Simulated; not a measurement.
A plane-wave DFT run (scalar-relativistic PAW potentials unless the input names others): input and command.

```yaml
crystal:
  lattice:
    - [0.0, -3.0889946062, 3.0889946062]
    - [3.0889946062, -3.0889946062, 0.0]
    - [3.0889946062, 0.0, 3.0889946062]
  atoms:
    - { symbol: V, position: [0.0, 0.0, 0.0], spin: 2.0 }
    - { symbol: V, position: [0.25, 0.25, 0.25], spin: 2.0 }
    - { symbol: V, position: [0.5, 0.5, 0.5], spin: 2.0 }
    - { symbol: Ta, position: [0.75, 0.75, 0.75] }
basis:
  ecutwfc: 420
  ecutrho_ratio: 4
  xc_grid: 1
kpoints:
  mp_grid: { grid: [12, 12, 12] }
hamiltonian:
  xc: pbe
scf:
  occupations: { method: gaussian, width: 0.1 }
output:
  forces: true
  eigenvalues: true
  stress: true
magnetization:
  spin_polarized: true
```

```bash
dft run input.yaml --threads 1 --pin off --max-ram 2560MiB --backend cpu --events-out ev --progress --plain --runs-dir out
```

Abridged log:
```
Pseudopotentials: kind: paw
Pseudopotential: V, paw, valence charge 13, recommended cutoff 420 eV (normal)
Pseudopotential: Ta, paw, valence charge 13, recommended cutoff 420 eV (normal)
Functional definition: PBE
Crystal: 4 atoms, lattice volume = 58.950 Å³
Basis set: ecut = 420 eV, 1139 PW (Γ)
Bands: 35, of which v1, the nominal top of the filled ones, is band 26 counted from 1 (25 counted from 0)
Symmetry: 48 space group operations
Space group: Fm-3m (ITA 225), of the structure as read, at distance tolerance 3.9e-5 Å
Magnetic group: BNS 225.116 (UNI 1618), of the structure as read, at distance tolerance 3.9e-5 Å
k-points: 72 of 1728
Initial density: superposition of atomic densities (chi_scale 0.1, normalization cell)
Starting moments: Σ|m| = 6 μB on 3 of 4 sites
Initial wavefunctions: pseudopotential atomic-orbital guess
Functional: x = pbe(κ = 0.804, μ = 0.21951497), c = pbe(β = 0.06672455)
SCF iter   1: F=—  HF=-18671.917344 eV  |F-HF|=—  |Δ(HF+E_count)|=         —  Δρ=1.32e-1 (↑1.32e-1 ↓6.33e-2) dr2=3.94e0  dr2_m=4.85e0  M=1.278 μB ∫|m|=1.672 μB  β_m=0.30  ethr=3.10e-3  ⟨swp⟩=4.7  Hψ=18153  notcnv=0
Mixer restart at iter 1: flushing history
spin=Collinear: Kerker preconditioning applied to the charge; magnetization (m = ρ↑ − ρ↓) channel mixes plain (no charge-response kernel on spin).
SCF iter   2: F=—  HF=-18669.339038 eV  |F-HF|=—  |Δ(HF+E_count)|=    2.58e0  Δρ=8.31e-2 (↑8.31e-2 ↓5.67e-2) dr2=1.07e0  dr2_m=2.49e0  M=1.211 μB ∫|m|=1.547 μB  β_m=0.57  ethr=3.10e-3  ⟨swp⟩=2.2  Hψ=8582  notcnv=0  defer=307
SCF iter   3: F=—  HF=-18669.241334 eV  |F-HF|=—  |Δ(HF+E_count)|=   9.77e-2  Δρ=2.23e-2 (↑2.23e-2 ↓2.03e-2) dr2=3.67e-2  dr2_m=2.36e-1  M=0.761 μB ∫|m|=0.958 μB  β_m=0.69  ethr=2.06e-3  ⟨swp⟩=2.3  Hψ=7656  notcnv=0  defer=307
SCF iter   4: F=—  HF=-18669.311882 eV  |F-HF|=—  |Δ(HF+E_count)|=   7.05e-2  Δρ=7.01e-3 (↑4.33e-3 ↓7.01e-3) dr2=1.10e-2  dr2_m=1.58e-2  M=0.359 μB ∫|m|=0.464 μB  β_m=0.84  ethr=7.07e-5  ⟨swp⟩=2.4  Hψ=9158  notcnv=0  defer=293
SCF iter   5: F=—  HF=-18669.303050 eV  |F-HF|=—  |Δ(HF+E_count)|=   8.83e-3  Δρ=3.38e-3 (↑3.38e-3 ↓2.81e-3) dr2=2.72e-2  dr2_m=3.03e-4  M=0.088 μB ∫|m|=0.118 μB  β_m=0.89  ethr=2.11e-5  ⟨swp⟩=2.2  Hψ=9095  notcnv=0  defer=294
SCF iter   6: F=—  HF=-18669.313531 eV  |F-HF|=—  |Δ(HF+E_count)|=   1.05e-2  Δρ=2.29e-3 (↑2.29e-3 ↓6.07e-4) dr2=4.09e-3  dr2_m=6.27e-4  M=0.078 μB ∫|m|=0.100 μB  β_m=0.88  ethr=2.11e-5  ⟨swp⟩=2.0  Hψ=7632  notcnv=0  defer=298
SCF iter   7: F=—  HF=-18669.313947 eV  |F-HF|=—  |Δ(HF+E_count)|=   4.16e-4  Δρ=1.14e-3 (↑8.13e-4 ↓1.14e-3) dr2=1.39e-4  dr2_m=5.06e-4  M=0.055 μB ∫|m|=0.069 μB  β_m=0.94  ethr=7.87e-6  ⟨swp⟩=2.0  Hψ=8140  notcnv=0  defer=298
SCF iter   8: F=—  HF=-18669.314037 eV  |F-HF|=—  |Δ(HF+E_count)|=   9.00e-5  Δρ=2.16e-4 (↑2.16e-4 ↓1.27e-4) dr2=1.81e-5  dr2_m=1.23e-5  M=0.006 μB ∫|m|=0.009 μB  β_m=0.97  ethr=2.68e-7  ⟨swp⟩=2.5  Hψ=8862  notcnv=0  defer=297
SCF iter   9: F=—  HF=-18669.314039 eV  |F-HF|=—  |Δ(HF+E_count)|=   1.90e-6  Δρ=1.69e-4 (↑9.52e-5 ↓1.69e-4) dr2=3.80e-6  dr2_m=9.22e-6  M=-0.007 μB ∫|m|=0.009 μB  β_m=0.99  ethr=3.47e-8  ⟨swp⟩=2.0  Hψ=8584  notcnv=0  defer=297
SCF iter  10: F=—  HF=-18669.314039 eV  |F-HF|=—  |Δ(HF+E_count)|=   3.71e-7  Δρ=7.10e-5 (↑5.05e-5 ↓7.10e-5) dr2=1.04e-6  dr2_m=1.86e-6  M=-0.003 μB ∫|m|=0.004 μB  β_m=0.99  ethr=7.31e-9  ⟨swp⟩=2.0  Hψ=7140  notcnv=0  defer=297
SCF iter  11: F=—  HF=-18669.314039 eV  |F-HF|=—  |Δ(HF+E_count)|=   3.07e-7  Δρ=9.68e-6 (↑9.68e-6 ↓8.81e-6) dr2=6.47e-8  dr2_m=3.93e-8  M=-0.001 μB ∫|m|=0.001 μB  β_m=1.00  ethr=2.00e-9  ⟨swp⟩=2.0  Hψ=6539  notcnv=0  defer=297
SCF iter  12: F=—  HF=-18669.314039 eV  |F-HF|=—  |Δ(HF+E_count)|=   9.77e-9  Δρ=6.61e-6 (↑6.61e-6 ↓4.49e-6) dr2=9.11e-8  dr2_m=1.25e-9  M= 0.000 μB ∫|m|=0.000 μB  β_m=1.00  ethr=1.24e-10  ⟨swp⟩=2.2  Hψ=8555  notcnv=0  defer=297
SCF iter  13: F=—  HF=-18669.314039 eV  |F-HF|=—  |Δ(HF+E_count)|=   1.71e-8  Δρ=2.56e-6 (↑2.56e-6 ↓1.34e-6) dr2=9.64e-9  dr2_m=5.16e-10  M= 0.000 μB ∫|m|=0.000 μB  β_m=1.00  ethr=1.24e-10  ⟨swp⟩=2.0  Hψ=6359  notcnv=0  defer=297
SCF iter  14: F=—  HF=-18669.314039 eV  |F-HF|=—  |Δ(HF+E_count)|=  6.62e-10  Δρ=6.20e-7 (↑4.44e-7 ↓6.20e-7) dr2=2.64e-10  dr2_m=1.09e-10  M= 0.000 μB ∫|m|=0.000 μB  β_m=1.00  ethr=1.85e-11  ⟨swp⟩=2.0  Hψ=6634  notcnv=0  defer=297
SCF iter  15: F=-18669.314039 eV  HF=-18669.314039 eV  |F-HF|=5.82e-11  |Δ(HF+E_count)|=  1.13e-10  Δρ=2.38e-7 (↑1.65e-7 ↓2.38e-7) dr2=8.27e-11  dr2_m=8.97e-12  M= 0.000 μB ∫|m|=0.000 μB  ethr=1.00e-12  ⟨swp⟩=6.1  Hψ=15520  notcnv=0
SCF 1 converged in 15 iterations: F = -18669.314039 eV  dr2 = 8.27e-11
WARN: the starting moments were not kept: the SCF closed with an absolute magnetisation of 2.4e-5 μB, where they sum to 6 μB in size (3 sites). That is at most 0.1 of that sum. Measured as dr2_m measures the in/out step, that magnetisation stands 7.1e-11 eV from none, at or under the dr2_threshold of 1.0e-7 eV: it is no larger than a step whose dr2_m would equal this threshold. The system may hold no moment; this SCF shows only that its start led to no more than that. To try another start: raise the starting moments (crystal.atoms[].spin, magnetization.per_species, magnetization.initial_magnet ...
SCF converged after 15 iterations
Magnetization:  0.0000 μB (26.0000 up, 26.0000 down)
Absolute magnetization: 0.0000 μB (∫|ρ↑−ρ↓|, with the PAW one-centre terms)
Spin contamination: 0.0000 ħ² per cell (⟨S²⟩ above its minimum at these occupations)
Per-site moments (μB) at R_I (Å): [(-5.89707362e-6, 1.10349846), (2.93177102e-6, 1.10349846), (-5.89707362e-6, 1.10349846), (-4.10511631e-6, 1.10349846)]
Free energy (F): -18669.314039 eV
Harris-Foulkes:  -18669.314039 eV  (|F-HF|=5.82e-11)
Internal energy: -18669.276887 eV  (E = F + TS)
E sigma→0 (E₀):  -18669.295463 eV
Entropy (-TS):   -0.037152 eV (-9.288 meV/atom)
Fermi energy:    17.008036 eV
--- Forces (eV/Å), atoms counted from 1 ---
  atom   1  V      0.00000000     0.00000000     0.00000000
  atom   2  V      0.00000000     0.00000000     0.00000000
  atom   3  V      0.00000000     0.00000000     0.00000000
  atom   4  Ta     0.00000000     0.00000000     0.00000000
--- Stress (GPa, compression-positive) ---
       -0.016758       0.000000       0.000000
        0.000000      -0.016758       0.000000
        0.000000       0.000000      -0.016758
  P = ⅓ Tr σ = -0.0168 GPa (-0.168 kbar)
```

Apart from outputs, empty bands and the relaxation, which only the reference makes, the input differs from a reference run on usual settings in basis.ecutrho_ratio: not typed → 4; basis.xc_grid: not typed → 1. The reference, at the same geometry, ended its own course with pressure -0.02 GPa, largest force 0.000 eV/Å, no gap on the mesh. This run converged in 15 SCF iterations with an energy at zero smearing within 0.01 meV/atom of the reference's, pressure -0.02 GPa, largest force 0.000 eV/Å, no gap on the mesh.

It took 29 s on 1 thread of Arm Neoverse V2, with other jobs on the host, peak memory 0.6 GiB.